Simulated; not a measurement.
## Formation energy of RaGa (NaTl-type structure)

Level of theory: DFT, PBE, scalar-relativistic, no spin polarisation; plane waves to 600 eV with PAW datasets, Γ-centred 8×8×8 mesh, 0.05 eV Gaussian smearing. The datasets are the program's generated set soft_2.

This is a trial structure made by placing the elements on a prototype's sites, so it needn't be the stable form.

It takes space group Fd-3m (No. 227, cubic). The conventional cell has a = 8.352 Å, b = 8.352 Å, c = 8.352 Å, α = 90.00°, β = 90.00°, γ = 90.00°. Around Ra (site symmetry -43m) lie 4 Ra at 3.62 Å and 4 Ga at 3.62 Å. Ga (site symmetry -43m) has 4 Ra at 3.62 Å and 4 Ga at 3.62 Å as nearest neighbours. (Shells end 15 % past the nearest neighbour.)

The elements were computed in their standard states with the same datasets, cutoff and functional (metals past bismuth relaxed, though not below 94.5 % of their measured volumes, the rest of the way estimated from pressure and bulk modulus). Absolute energies hang on the potentials; compare differences alone.

Energy of the relaxed cell (4 atoms, smearing extrapolated to zero): -38282.049 eV. Elements, in eV/atom: Ra -15358.192, Ga -3783.023.

**Question.** What is the formation energy?

**Answer.** [-38282.049 − (2 × -15358.192 + 2 × -3783.023)] / 4 = 0.10 eV/atom, or 9 kJ per mole of atoms.

The value is for 0 K, without zero-point energy. A positive value means that this structure is unstable even against the elements at this level.

These numbers lack spin–orbit coupling.

Time and hardware: 8 of the runs behind this (PBE single point; inputs of 4 atoms) needed 19 to 81 s of wall time each (median 21 s), on 2 threads (processor not recorded). The program was a development build.
